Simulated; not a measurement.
An input:

Input:
```yaml
crystal:
  lattice:
    - [3.2684607634, 0.0, 0.0]
    - [-1.6342303817, 2.8305700524, 0.0]
    - [0.0, 0.0, 5.0710276506]
  atoms:
    - { symbol: Sc, position: [0.3333333333, 0.6666666667, 0.75] }
    - { symbol: Sc, position: [0.6666666667, 0.3333333333, 0.25] }
kpoints:
  mp_grid: { grid: [14, 14, 8] }
  band_path:
    path:
      - [[0.0, 0.0, 0.0], [0.5, 0.0, 0.0], [0.3333333333, 0.3333333333, 0.0], [0.0, 0.0, 0.0], [0.0, 0.0, 0.5], [0.5, 0.0, 0.5], [0.3333333333, 0.3333333333, 0.5], [0.0, 0.0, 0.5]]  # Γ-M-K-Γ-A-L-H-A
      - [[0.5, 0.0, 0.5], [0.5, 0.0, 0.0]]  # L-M
      - [[0.3333333333, 0.3333333333, 0.5], [0.3333333333, 0.3333333333, 0.0]]  # H-K
    npoints: 12
basis: { xc_grid: 2 }
hamiltonian:
  xc: pbe
  dispersion: d3bj
  pseudopotentials: { paw: { folder: ./paw }, kind: paw }
scf:
  n_extra_bands: 8
  convergence: { dr2_threshold: 0.0000000001 }
  occupations: { method: gaussian, width: 0.1 }
checkpoint: { write: metal.run }
output:
  forces: true
  stress: true
  eigenvalues: true
  cutoff_correction: 700 eV
  dos:
    e_range: [-15.0, 12.0]
    de: 0.05
    nscf_kmesh: { grid: [22, 22, 12] }
    projected: { site_lists: { cell: [Sc] } }
```

Question: How many symmetry operations and irreducible k-points will the run report?

Answer: 24 operations, 120 of 1568 k-points.

Question: With a cutoff of 420 eV, how many plane waves at Γ?

Answer: 953.

It took very roughly 19 core-seconds on shared server cores.

Space group P6_3/mmc (hcp (Mg type)). Symmetry was held in the PBE+D3(BJ) relaxation. No spin polarisation was allowed. The pairwise dispersion correction was not fitted to metals.

Potentials: the earlier of the program's two PAW sets.

The program is a plane-wave DFT code.
